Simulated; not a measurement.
InHO$_{2}$ in space group Pnnm (No. 58; In on 2a, H on 2c, O on 4g) under volume change, DFT-PBEsol with PAW potentials, shape and atoms relaxed at each volume.

| V (Å³/atom) | E − E(relaxed) (meV/atom) | P (GPa) | gap on the k-mesh (eV) |
|---|---|---|---|
| 8.931 | 49.1 | 19.46 | 2.63 |
| 9.225 | 20.5 | 11.84 | 2.40 |
| 9.520 | 4.8 | 5.42 | 2.18 |
| 9.814 | 0.0 | 0.00 | 1.98 |
| 10.109 | 4.3 | -4.56 | 1.78 |
| 10.403 | 16.3 | -8.38 | 1.60 |
| 10.698 | 34.7 | -11.56 | 1.42 |

Task: What does a third-order Birch–Murnaghan fit give for V₀, B₀ and B′?

Result: V₀ = 9.81 Å³/atom, B₀ = 165 GPa, B′ = 4.8.

Task: How does the gap respond to pressure near equilibrium?

Result: dE_g/d ln V ≈ -6.7 eV, so dE_g/dP = −(dE_g/d ln V)/B₀ ≈ 40 meV/GPa (for the gap sampled on this mesh).

The first step of the workflow began from a Materials Project structure, measured or hypothetical; the Crystallography Open Database copy checked does not list it. COD files the formula under space group No. 31, so this cell is another polymorph or a model. Whether it is the stable phase at ambient conditions was not checked. The PBEsol relaxation kept the symmetry of its start; whether a distortion lowers the energy is not shown. Scalar-relativistic: spin–orbit coupling is off unless named, which matters more the heavier the elements.

Potentials: the later of the program's two PAW sets.
